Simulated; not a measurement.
AgW (Pmma) was relaxed and computed twice (plane waves, PAW), once with PBEsol and once with r²SCAN.

|  | run 1 | run 2 |
|---|---|---|
| cell | a = 4.587 Å, b = 2.702 Å, c = 5.151 Å, α = 90.00°, β = 90.00°, γ = 90.00° | a = 4.6009 Å, b = 2.7169 Å, c = 5.2256 Å, α = β = γ = 90.00° |
| ΔH_f (eV/atom) | 0.63 | 0.72 |
| B₀ by P(V) fit (GPa) | 206 | 191 |

Question: Which run used which functional?

Answer: Run 1 is PBEsol, run 2 is r²SCAN.

Typed or built starts, not in the databases checked: AgW, Pmma (W on 2e, Ag on 2f). Unstable at this level: AgW, Pmma (W on 2e, Ag on 2f) with PBEsol. All cells were relaxed under the symmetry of their starts (and spin orders); stability against distortions was not tested throughout. Named crystals with no word on spin ran without spin polarisation. Spin–orbit coupling is left out wherever it is not named.

Potentials: the earlier of the program's two PAW sets. The files were generated under PBE; for other functionals the program regenerates the frozen cores, and for LDA and PBEsol the local potential too.

The program is a plane-wave DFT code.

Formation energies count from the lowest solids of the elements computed at the same level, not from gases.
